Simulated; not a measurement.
## Nb3Sn, first-principles data

Nb3Sn in space group Fm-3m (No. 225; Sn on 4a, Nb on 4b, Nb on 8c), a = 6.688 Å, b = 6.688 Å, c = 6.688 Å, α = 90.00°, β = 90.00°, γ = 90.00°; the cell used has 4 atoms.

Space group Fm-3m (No. 225); conventional cell a = b = c = 6.688 Å, α = β = γ = 90.00°.

Method: r²SCAN (plane waves, PAW). The cell and atoms are relaxed at this level. Other levels are named where they apply.

### Cell and energy

* **Volume per atom**: 18.69 Å³
* **Density**: 8.83 g/cm³
* **Formation energy from the elements (no fitted shifts)**: -3.9 kJ/mol-atom

### Electronic structure

* **Electronic character**: metallic (no gap)
* **Density of states at the Fermi level**: 1.2 states/eV per atom (mean over ±0.08 eV)
* **Gap with spin–orbit coupling**: none (metallic)

### Mechanics

- Bulk modulus (Birch–Murnaghan fit): 170 GPa
- Pressure derivative B′: 4.2
- Elastic constants (relaxed ions, GPa): C11 = 148, C12 = 181, C44 = 56.8
- Mechanical stability: unstable (C has a negative eigenvalue)

### Charges

- Bader charges: Sn -0.77, Nb +0.01 to +0.38 e

The cell is a constructed one: a structure type filled with these elements; neither database checked (COD, Materials Project) lists it. It is not the phase usual at ambient conditions (space group No. 223). The r²SCAN relaxation kept the symmetry of its start. No spin polarisation was allowed. As this level gives no gap, shear constants depend on the k-mesh and smearing (Fermi–Dirac, 0.1 eV here). The references are the lowest solids computed at this level, not always the standard phases. Scalar-relativistic: spin–orbit coupling is off unless named, which matters more the heavier the elements.

Potentials: the earlier of the program's two PAW sets. The files were generated under PBE; for other functionals the program regenerates the frozen cores, and for LDA and PBEsol the local potential too.
